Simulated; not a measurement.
A starting guess for GaSb:

```xyz
2
Lattice="0.0000 3.0662 3.0662 3.0662 0.0000 3.0662 3.0662 3.0662 0.0000" Properties=species:S:1:pos:R:3 pbc="T T T"
Sb     4.5993     4.5993     4.5993
Ga     0.0000     0.0000     0.0000
```

### Question
What pressure does the unnamed program at the PBEsol level (PAW) find here?

### Answer
-0.5 GPa.

### Question
Cell and atoms are relaxed under the start's symmetry. What changes?

### Answer
The volume shrinks by 1.0 % and the energy changes by 0 meV/atom; space group F-43m. Structure at the end of this first relaxation, on a coarse k-mesh:
```xyz
2
Lattice="0.0000 3.0561 3.0561 3.0561 0.0000 3.0561 3.0561 3.0561 0.0000" Properties=species:S:1:pos:R:3 pbc="T T T"
Sb     4.5841     4.5841     4.5841
Ga     0.0000     0.0000     0.0000
```

Symmetry was held in the PBEsol relaxation. Scalar-relativistic: spin–orbit coupling is off unless named, which matters more the heavier the elements.

Potentials: the later of the program's two PAW sets.
